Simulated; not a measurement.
In2O3 (bixbyite, Ia-3) at seven volumes, LDA (plane waves, PAW), atoms relaxed in a fixed cubic cell at each. One row is withheld.

```csv
V (Å³/atom),P (GPa),gap on the k-mesh (eV)
11.588,20.45,1.71
11.970,12.45,1.52
12.352,5.69,1.34
12.735,-0.01,1.17
13.117,-4.79,1.01
13.499,?,?
13.881,-12.13,0.72
```

### Question
Fit the shown pressures and predict the withheld one.

### Answer
Third-order Birch–Murnaghan: P = (3/2)B₀(x^(7/2) − x^(5/2))[1 + (3/4)(B′ − 4)(x − 1)] with x = (V₀/V)^(2/3). Least squares on the six rows gives V₀ = 12.735 Å³/atom, B₀ = 173.0 GPa, B′ = 4.78. At V = 13.499, x = 0.9619 and P = -8.77 GPa. The run itself gave -8.80 GPa.

### Question
Do the same for the gap.

### Answer
A parabola in y = ln(V/V₀) gives E_g = 1.17 + (-5.5)y + (3)y² eV; at y = 0.0583 that is 0.86 eV. The run gave 0.86 eV.

Symmetry was held in the LDA relaxation. Scalar-relativistic: spin–orbit coupling is off unless named, which matters more the heavier the elements.

Potentials: the later of the program's two PAW sets.
